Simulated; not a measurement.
Starting structure of a cell relaxation (symmetry kept):

```
Ba Ge Pt
1.0
    -2.28180    2.28180    5.11705
     2.28180   -2.28180    5.11705
     2.28180    2.28180   -5.11705
Ba Ge Pt
1 3 1
Cartesian
  0.0000 0.0000 0.0000
  0.0000 0.0000 4.0977
  0.0000 2.2818 2.5964
  2.2818 0.0000 2.5964
  0.0000 0.0000 6.6307
```

Level of theory: DFT PBEsol, scalar-relativistic, plane waves, PAW.

Settings: cutoff 420 eV, Γ-centred mesh 12×12×12 on the computed 5-atom cell, Gaussian smearing of 0.10 eV; no spin polarisation.

Q: What does it relax to?

A: The volume falls by 0.21 Å³/atom to 21.10 Å³/atom, and the energy falls by 0.7 meV/atom. Final structure:
```
CELL_PARAMETERS angstrom
-2.27498 2.27498 5.09660
2.27498 -2.27498 5.09660
2.27498 2.27498 -5.09660
ATOMIC_POSITIONS crystal
Ba 0.99920 0.99920 0.00000
Ge 0.40064 0.40064 0.00000
Ge 0.75411 0.25411 0.50000
Ge 0.25411 0.75411 0.50000
Pt 0.64764 0.64764 0.00000
```

Spin–orbit coupling is left out, which can shift energies with elements as heavy as these.

Time and hardware: a run of the PBEsol cell relaxation behind this (5 atoms in its input) took 7.3 min of wall time on one thread of Arm Neoverse V1, with a peak memory of 0.81 GiB. The host was shared with other jobs. The program was a development build.
